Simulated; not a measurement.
Consider the following.

FeS:
```
FeS
1.0
    3.59170     0.00000     0.00000
    0.00000     3.59170     0.00000
    0.00000     0.00000     5.93949
Fe S
2 2
Direct
  0.50000   0.50000   0.00000
  0.00000   0.00000   0.00000
  0.50000   0.00000   0.20427
  0.00000   0.50000   0.79573
```

This is the PBE-relaxed structure.

**Question.** All from plane-wave PAW PBE, unless another level is named. Predict the electronic character.

**Answer.** metallic (no gap).

**Question.** And the formation energy from the elements (no fitted shifts)?

**Answer.** -0.52 eV/atom.

**Question.** What about the density of states at the Fermi level?

**Answer.** 0.43 states/eV per atom (mean over ±0.08 eV).

Space group P4/nmm. The workflow started from a Materials Project entry (that database holds measured and hypothetical structures alike); the Crystallography Open Database files this formula in space group No. 129, but the cells were not matched. Its standing as an ambient phase is unchecked. Symmetry was held in the PBE relaxation; its stability against distortions is not shown here. No spin polarisation was allowed. A crystal of weakly bound layers computed without a dispersion correction: the cell and the soft elastic constants depend strongly on that. The references are the lowest solids computed at this level, not always the standard phases.

Potentials: the later of the program's two PAW sets.
